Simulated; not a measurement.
According to plane-wave PAW PBEsol, Al$_{2}$Cu in the tetragonal phase (I4/mcm; Cu on 4a, Al on 8h) relaxes to a = 5.995 Å, c = 4.825 Å. Against the elements it lies at -0.17 eV/atom, with no fitted shifts.

Electronic character: metallic (no gap).

The bulk modulus is 109 GPa. The highest mode at Γ lies at 325 cm⁻¹.

The PBEsol relaxation kept the symmetry of its start; of distortions, only those at the zone centre were tested. The run is not spin-polarised. As this level gives no gap, phonon frequencies hold no LO–TO term and depend on the k-mesh and smearing (Fermi–Dirac, 0.1 eV here). Axis ratios of metals converge slowly with the k-mesh, so a and c are less sure than the volume. The references are the lowest solids computed at this level, not always the standard phases.

Potentials: the earlier of the program's two PAW sets. The files were generated under PBE; for other functionals the program regenerates the frozen cores, and for LDA and PBEsol the local potential too.
